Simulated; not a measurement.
Mg$_{2}$Ge:
```
CELL_PARAMETERS angstrom
      0.00000     3.18347     3.18347
      3.18347     0.00000     3.18347
      3.18347     3.18347     0.00000
ATOMIC_POSITIONS crystal
  Ge 0.00000 0.00000 0.00000
  Mg 0.25000 0.25000 0.25000
  Mg 0.75000 0.75000 0.75000
```

r²SCAN (plane waves, PAW) gives a gap of 0.44 eV without spin–orbit coupling, maximum at Γ, minimum at X.

Task: What happens when spin–orbit coupling is switched on?

Result: The gap falls by 0.07 eV, to 0.37 eV; maximum at Γ, minimum at X.

Task: How large is the spin–orbit splitting of the valence top at Γ?

Result: The fourfold level lies 0.19 eV above the split-off pair.

Task: Give the electron effective mass with spin–orbit coupling.

Result: 0.19, 0.19, 0.53 mₑ (principal values).

Task: Give the hole effective mass with spin–orbit coupling, band 1 of 2 at the edge.

Result: 0.33 along [100], 0.68 along [110], 0.92 along [111] (mₑ).

Task: Give the hole effective mass with spin–orbit coupling, band 2 of 2 at the edge.

Result: 0.14 along [100], 0.11 along [110], 0.11 along [111] (mₑ).

Task: Give the Z2 indices of the occupied bands with spin–orbit coupling.

Result: 0;(000).

Space group Fm-3m (anti-fluorite). The cell was relaxed with r²SCAN under the symmetry of its start; of distortions, only those at the zone centre were tested.

Potentials: the later of the program's two PAW sets.
